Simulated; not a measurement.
## Fields on a plane of hypothetical Ta2N (anti-CdI2 type)

```yaml
crystal:
  lattice:
    - [3.05057, 0.00000, 0.00000]
    - [-1.52528, 2.64187, 0.00000]
    - [0.00000, 0.00000, 4.79877]
  atoms:
    - { symbol: N, position: [0.00000, 0.00000, 0.00000] }
    - { symbol: Ta, position: [0.33333, 0.66667, 0.25528] }
    - { symbol: Ta, position: [0.66667, 0.33333, 0.74472] }
```

The slice is a (1 -1 0 0) plane (indices of the conventional cell) through the point (0.667, 0.333, 0.745) (fractional), spanned by u = [110] and v = [001] in vectors of this cell: u (3.05 Å) and v (4.80 Å, at 90° to u). It covers one period; positions are fractions (u, v).

Atoms on it: Ta at (0.00, 0.00). Other atoms lie within 1 Å of the plane.

Calculation: PBEsol-D3(BJ) (plane waves to 420 eV, PAW, scalar-relativistic). k mesh 17×17×10. These are valence fields of a PAW run, semicore shells included where kept as valence: close to a nucleus they are smooth pseudo fields. Spin-orbit coupling is left out, though Ta is heavy. Ta2N is run without spin polarisation. Ta2N was placed on the CdI2 prototype; in this space group it isn't among the measured cells at hand, so it is a hypothetical phase, unless it forms under other conditions. Ta2N was relaxed with its symmetry unable to fall.

```
|9997410014799|
|9985210012589|
|7753100001357|
|4421100001124|
|2211100001112|
|1111111111111|
|1111112211111|
|1111223322111|
|1111245542111|
|0011245542110|
|0001234432100|
|0001233332100|
|0001233332100|
|0001233332100|
|1111233332111|
|4322233332223|
|8763222222367|
|9986321123689|
|9997411114799|
|8998411114899|
```
Scale: ten equal steps from -0.72 (start of '0') to 0.65 (end of '9'), in the order '0123456789'. Values: log₁₀ of the valence density in e/Å³. The map has 13 points along u (one character each, u = 0 at the left) and 20 along v (v = 0 in the bottom row). The scale is logarithmic, as a density can span decades between atoms and voids.

```
|xxxxxxxx000055550000xxxxxx|
|xxxxxxxx003377773300xxxxxx|
|xxxxxx0000668888660000xxxx|
|00000011557788887755110000|
|22334455667777777766554433|
|88887777664444444466777788|
|99998866330000000033668899|
|99997744000000000000447799|
|99886611000000000000116688|
|887755110000xxxx0000115577|
|88775511000000000000115577|
|88776633000000000000336677|
|77776655220000000022556677|
|55555555443311113344555555|
|001122444444xxxx4444442211|
|00000000334444444433000000|
|xxxxxx0000335555330000xxxx|
|xxxxxxxx002255552200xxxxxx|
|xxxxxxxx000044440000xxxxxx|
|xxxxxxxx000044440000xxxxxx|
```
Scale: ten equal steps from 5.00 (start of '0') to 13.90 (end of '9'), in the order '0123456789'. Values: electrostatic potential energy of an electron, from the cell's mean, in eV. The map has 13 points along u (two characters each, u = 0 at the left) and 20 along v (v = 0 in the bottom row). Points within 0.9 Å of a nucleus are blanked (x), as the pseudised field means little there. Values under 5 eV are set to 5. The zero, the cell's mean, hangs on the PAW cores.
